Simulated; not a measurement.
FeP4:
```cif
data_Fe2P8
_chemical_formula_sum 'Fe2 P8'
_space_group_name_H-M_alt 'P 1'
_space_group_IT_number 1
_cell_length_a 5.59828
_cell_length_b 5.59828
_cell_length_c 5.43657
_cell_angle_alpha 90.000
_cell_angle_beta 90.000
_cell_angle_gamma 127.677
loop_
_space_group_symop_operation_xyz
  'x, y, z'
loop_
_atom_site_label
_atom_site_type_symbol
_atom_site_fract_x
_atom_site_fract_y
_atom_site_fract_z
_atom_site_occupancy
Fe1 Fe 0.17518 0.82482 0.75000 1
Fe2 Fe 0.82482 0.17518 0.25000 1
P1 P 0.00337 0.63527 0.12979 1
P2 P 0.99663 0.36473 0.62979 1
P3 P 0.63527 0.00337 0.87021 1
P4 P 0.36473 0.99663 0.37021 1
P5 P 0.30608 0.26730 0.80062 1
P6 P 0.69392 0.73270 0.30062 1
P7 P 0.26730 0.30608 0.19938 1
P8 P 0.73270 0.69392 0.69938 1
```

Relaxed with LDA.

Q: Decompose the optical modes at the zone centre into irreducible representations, and say which are infrared and Raman allowed.

A: Point group 222: Γ_opt = 7A + 7B1 + 6B2 + 7B3. Infrared: B1, B2, B3. Raman: A, B1, B2, B3.

Q: Assign frequencies (DFPT, the unnamed program at the LDA level (PAW); without the LO–TO term).

A: B1 179, A 183, B2 227, B1 245, B3 273, B1 278, B3 289, A 289, B3 293, B1 297, B1 334, B3 346, B2 360, A 364, B3 379, B1 392, B2 393, A 401, B3 415, B1 417, B2 429, A 449, B3 451, B2 476, A 476, A 524, B2 528 cm⁻¹.

Subscripts of B labels follow the axes of the standard setting.

Space group C222_1. The first step of the workflow began from a Materials Project structure, measured or hypothetical; the Crystallography Open Database files this formula in space group No. 20, but the cells were not matched. Whether it is the stable phase at ambient conditions was not checked. The LDA relaxation kept the symmetry of its start; phonons on a q-mesh show no instability. No spin polarisation was allowed.

Potentials: the later of the program's two PAW sets.
